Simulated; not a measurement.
SiCl4 on the (111) surface of Ge, space group Fd-3m (No. 227), its top face closed with H, its bottom face closed with H (top face towards +c; held atoms: 1, 2, 3, 4, 5, 6, 7, 8), one molecule per 56.3 Å². Starting structure (random tilt, lowest atom Cl over a hollow H-H-H site; the molecule's atoms stand last):

```
CELL_PARAMETERS angstrom
8.06015 0.00000 0.00000
-4.03007 6.98029 0.00000
0.00000 0.00000 28.41418
ATOMIC_POSITIONS crystal
Ge 0.66667 0.33333 0.33540
Ge 0.66667 0.83333 0.33540
Ge 0.16667 0.33333 0.33540
Ge 0.16667 0.83333 0.33540
Ge 0.50000 0.50000 0.36435
Ge 0.50000 0.00000 0.36435
Ge 0.00000 0.50000 0.36435
Ge 0.00000 0.00000 0.36435
Ge 0.00000 0.50000 0.45052
Ge 0.00000 0.00000 0.45052
Ge 0.50000 0.50000 0.45052
Ge 0.50000 0.00000 0.45052
Ge 0.83333 0.66667 0.47821
Ge 0.83333 0.16667 0.47821
Ge 0.33333 0.66667 0.47821
Ge 0.33333 0.16667 0.47821
H 0.66667 0.33333 0.28070
H 0.66667 0.83333 0.28070
H 0.16667 0.33333 0.28070
H 0.16667 0.83333 0.28070
H 0.83333 0.66667 0.53295
H 0.83333 0.16667 0.53295
H 0.33333 0.66667 0.53295
H 0.33333 0.16667 0.53295
Si 0.16784 0.73298 0.62691
Cl 0.95105 0.45784 0.63244
Cl 0.16667 0.83333 0.56145
Cl 0.42177 0.74382 0.63822
Cl 0.13187 0.89693 0.67552
```

Computed with an electronic-structure code, DFT PBE+D3(BJ), scalar-relativistic, plane waves, PAW. Plane waves to 420 eV, a k mesh through Γ of 3×3×1 on the computed 29-atom cell and Gaussian smearing (0.10 eV); no spin polarisation. A dipole correction removes the field between periodic images along c.

E_ads is per molecule, from the clean relaxed slab and the free relaxed molecule; negative means bound; no zero-point or thermal terms, forces under 0.04 eV/Å, and the free molecule is spin-polarised where open-shell. Heights count from the highest slab atom.

Task: What does it relax to?

Result: E_ads = -0.33 eV; the molecule stays whole. Final structure after 20 steps:

```
Ge H Si Cl
1.0
     8.06015    0.00000    0.00000
    -4.03007    6.98029    0.00000
     0.00000    0.00000   28.41418
Ge H Si Cl
16 8 1 4
Cartesian
  4.0301 2.3268 9.5300
  2.0150 5.8169 9.5300
  0.0000 2.3268 9.5300
  -2.0150 5.8169 9.5300
  2.0150 3.4901 10.3526
  4.0301 0.0000 10.3526
  -2.0150 3.4901 10.3526
  0.0000 0.0000 10.3526
  -2.0213 3.4781 12.8086
  0.0008 -0.0053 12.8011
  2.0108 3.4985 12.7956
  4.0183 -0.0045 12.7989
  4.0270 4.6499 13.5941
  6.0387 1.1441 13.5826
  -0.0079 4.6501 13.5847
  2.0094 1.1754 13.5793
  4.0291 2.3253 7.9757
  2.0139 5.8231 7.9758
  -0.0016 2.3250 7.9758
  -2.0176 5.8077 7.9756
  4.0134 4.6511 15.1483
  6.0350 1.1059 15.1353
  0.0130 4.6564 15.1365
  2.0116 1.2050 15.1323
  -1.1993 4.6647 18.2001
  -1.8215 2.9774 17.2423
  -2.0293 6.2934 17.3045
  0.8310 4.7978 18.1017
  -1.7824 4.5916 20.1516
```

Each end is the local minimum that its start leads to.

Wall time of the runs, where recorded: PBE+D3(BJ) cell relaxation (2 atoms), 4.9 s; PBE+D3(BJ) single point (3 runs, 5 to 29 atoms), 5 to 49 s each; PBE+D3(BJ) relaxation (3 runs, 24 to 29 atoms), 21 s to 14 min each. They ran on 4 threads of various Arm Neoverse and Intel Xeon processors. Launch command of the longest: `dft run input.yaml --threads 4 --pin off --max-ram 10240MiB --backend cpu --events-out ev --progress --plain --runs-dir out`. The times give a sense of scale, and aren't a controlled comparison. The hosts were shared, so the times are rough. The program was a development build.
